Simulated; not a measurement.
SnO:
```
CELL_PARAMETERS angstrom
      1.68920     0.97526     4.24740
     -1.68920     0.97526     4.24740
      0.00000    -1.95052     4.24740
ATOMIC_POSITIONS crystal
  Sn 0.20726 0.20726 0.20726
  O  0.79274 0.79274 0.79274
```

Relaxed with PBE. Special points in fractions of this cell's reciprocal vectors: Γ (0.000, 0.000, 0.000); T (0.500, 0.500, 0.500); H2 (0.798, 0.202, 0.500); H0 (0.500, -0.202, 0.202); L (0.500, 0.000, 0.000); S0 (0.351, -0.351, 0.000); S2 (0.649, 0.000, 0.351); F (0.500, 0.000, 0.500).

Problem. List the band energies nearest the valence-band maximum at these points for PBE (plane waves, PAW).

Solution. In eV from the valence-band maximum; about four levels below and three above (degenerate sets whole), none deeper than 8.9 eV; … stands for higher levels left out; points with the same levels are listed once.

```json
[
 {"k": "Γ", "below": "-6.39 -2.53 -2.53 -2.17", "above": "3.07 8.22 …"},
 {"k": "T", "below": "-7.03 -2.52 -2.52 -0.77", "above": "1.26 7.91 7.91"},
 {"k": "H2", "below": "-6.56 -4.69 -3.23 -0.36", "above": "2.71 4.10 5.79"},
 {"k": "L", "below": "-7.05 -3.42 -3.24 -0.01", "above": "0.95 5.50 6.93"},
 {"k": "S0", "below": "-6.56 -4.77 -3.12 -0.34", "above": "2.62 3.97 6.02"},
 {"k": "F", "below": "-6.84 -3.73 -3.32 -1.17", "above": "2.25 5.17 7.29"}
]
```

Space group R3m. A made-up cell: these elements were put on the sites of a structure type; neither database checked (COD, Materials Project) lists it. It is not the phase usual at ambient conditions (space group No. 129). The PBE relaxation kept the symmetry of its start; whether a distortion lowers the energy is not shown. Scalar-relativistic: spin–orbit coupling is off unless named, which matters more the heavier the elements.

Potentials: the later of the program's two PAW sets.
